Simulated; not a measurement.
Ru:
```
Ru
1.0
    3.52709     0.00000     0.00000
   -1.76355     3.05455     0.00000
    0.00000     0.00000    28.00000
Ru
2
Direct
  0.33333   0.66667   0.48097
  0.66667   0.33333   0.51903
```
The run is spin-polarised; the spins of both atoms start parallel (ferromagnetic).
The layer is periodic in x and y and isolated along z.

In-plane strain on the PBE-relaxed layer, atoms relaxed; plane-wave PAW PBE. Strained cells keep their symmetry and size, so the buckling within the cell can change but rippling over longer distances under compression is not allowed; words on stability below refer to the unstrained layer.

| strain x / y (%) | ΔE (meV/atom) | tension xx (N/m) | tension yy (N/m) | thickness (Å) | work function (eV) |
|---|---|---|---|---|---|
| -2 / -2 | 11.0 | -1.72 | -1.72 | 1.11 | 4.42 |
| -1 / 0 | 0.8 | -0.47 | -0.37 | 1.08 | 4.26 |
| 0 / 0 | 0.0 | 0.00 | 0.00 | 1.07 | 4.22 |
| 1 / 0 | 0.8 | 0.50 | 0.38 | 1.06 | 4.20 |
| 2 / 2 | 11.8 | 1.69 | 1.69 | 1.03 | 4.14 |

Space group P-3m1 (buckled honeycomb). The layer was typed in or built on a layer type; whether it exists free-standing was not checked. The PBE relaxation kept the symmetry of its start; its stability against distortions is not shown here. The final state is ferromagnetic with small moments (0.2 to 0.3 μB per atom), except at -2 / -2 %, where the run ended without site moments, so that row compares a different magnetic state. Neither is a proven ground state.

Potentials: the later of the program's two PAW sets.
